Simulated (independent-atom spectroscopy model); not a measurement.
Ion backscattering of In₂O₃

Material: In₂O₃, density 7.18 g/cm³ (nominal value). Simulated ion backscattering from a thin film (Rutherford cross sections with L'Ecuyer screening, mean atomic weights, no energy loss or resonances); ideal resolution, and atoms about as light as the ion give no peak.

Conditions: 0.1 MeV ¹H ions, scattering angle 120°.

```
energy (keV)  assignment  relative intensity  kinematic factor  cross section (b/sr)
        82.8           O                 4.3            0.8277                  14.6
        97.4          In               100.0            0.9740                   504
```
